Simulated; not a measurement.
A starting guess for HgI2:

```yaml
crystal:
  lattice:
    - [5.81505, 0.00000, 0.00000]
    - [0.00000, 7.09723, 0.00000]
    - [0.00000, 0.00000, 4.43057]
  atoms:
    - { symbol: Hg, position: [0.00000, 0.00000, 0.00000] }
    - { symbol: Hg, position: [0.50000, 0.50000, 0.50000] }
    - { symbol: I, position: [0.20040, 0.37870, 0.00000] }
    - { symbol: I, position: [0.70040, 0.12130, 0.50000] }
    - { symbol: I, position: [0.29960, 0.87870, 0.50000] }
    - { symbol: I, position: [0.79960, 0.62130, 0.00000] }
```

What pressure and largest force component does PBE in a plane-wave PAW code find here?

12.5 GPa and 2.10 eV/Å.

Cell and atoms are relaxed under the start's symmetry. What changes?

The volume grows by 41.1 % and the energy changes by -532 meV/atom; space group Pnnm. Structure at the end of this first relaxation, on a coarse k-mesh:
```yaml
crystal:
  lattice:
    - [7.33630, 0.00000, 0.00000]
    - [0.00000, 8.24436, 0.00000]
    - [0.00000, 0.00000, 4.26618]
  atoms:
    - { symbol: Hg, position: [0.00000, 0.00000, 0.00000] }
    - { symbol: Hg, position: [0.50000, 0.50000, 0.50000] }
    - { symbol: I, position: [0.27593, 0.35619, 0.00000] }
    - { symbol: I, position: [0.77593, 0.14381, 0.50000] }
    - { symbol: I, position: [0.22407, 0.85619, 0.50000] }
    - { symbol: I, position: [0.72407, 0.64381, 0.00000] }
```

A made-up cell: these elements were put on the sites of a structure type; neither database checked (COD, Materials Project) lists it. COD files the formula under space group No. 36, 137, 141, 142, so this cell is another polymorph or a model. Whether it is the stable phase at ambient conditions was not checked. The cell was relaxed with PBE under the symmetry of its start; its stability against distortions is not shown here. Scalar-relativistic: spin–orbit coupling is off unless named, which matters more the heavier the elements.

Potentials: the later of the program's two PAW sets.
